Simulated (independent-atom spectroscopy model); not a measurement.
## Electron backscattering and penetration of EuMnSbF

Material: EuMnSbF, density 6.582 g/cm³ (from a cell in the Crystallography Open Database). Monte Carlo simulation with 6000 electron tracks, free-atom Dirac elastic cross sections and the Joy-Luo stopping power; no straggling, secondaries or channelling.

Beam tilt 0° from the normal.

```csv
beam (keV),backscatter coefficient,mean exit energy / beam energy,depth holding 99 % of tracks (nm),median deposition depth (nm),radius holding 90 % of exits (nm)
3,0.37,0.71,82,24,40
10,0.39,0.73,490,140,250
15,0.39,0.73,910,270,480
```

Run: 1.1 s of CPU time on 1 thread of Intel(R) Xeon(R) Processor @ 2.60GHz (shared host), peak memory 0.87 GiB.
